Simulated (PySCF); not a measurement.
**C4H7Cl (SMILES CC1(Cl)CC1): values from several kinds of calculation**

```json
[
 {"quantity": "dipole moment", "value": "1.89 D", "level": "PBE/def2-TZVP, PySCF", "conditions": "[1]"},
 {"quantity": "dipole moment", "value": "1.97 D", "level": "PBE0/def2-TZVP, PySCF", "conditions": "[1]"},
 {"quantity": "highest occupied level", "value": "-6.32 eV", "level": "PBE/def2-TZVP, PySCF", "conditions": "[1]"},
 {"quantity": "highest occupied level", "value": "-7.63 eV", "level": "PBE0/def2-TZVP, PySCF", "conditions": "[1]"},
 {"quantity": "mean static polarisability", "value": "60.0 bohr³", "level": "PBE/def2-TZVP, PySCF", "conditions": "[1]"},
 {"quantity": "mean static polarisability", "value": "58.4 bohr³", "level": "PBE0/def2-TZVP, PySCF", "conditions": "[1]"},
 {"quantity": "orbital gap", "value": "5.96 eV", "level": "PBE/def2-TZVP, PySCF", "conditions": "[1]"},
 {"quantity": "orbital gap", "value": "8.37 eV", "level": "PBE0/def2-TZVP, PySCF", "conditions": "[1]"}
]
```

[1] gas phase, geometry PBE0-D3(BJ)/def2-SVP.

Levels differ between rows, so values are not all on one footing.
